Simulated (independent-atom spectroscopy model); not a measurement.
Ion backscattering of PrCo₄B

Material: PrCo₄B, density 8.235 g/cm³ (from a cell in the Crystallography Open Database). Simulated ion backscattering from a thin film (Rutherford cross sections with L'Ecuyer screening, mean atomic weights, no energy loss or resonances); ideal resolution, and atoms about as light as the ion give no peak.

Conditions: 3 MeV ⁷Li ions, scattering angle 165°.

```tsv
energy (keV)	assignment	relative intensity	kinematic factor	cross section (b/sr)
142	B	0.25	0.0474	0.0116
1874	Co	82.5	0.6248	0.947
2466	Pr	100.0	0.8221	4.59
```
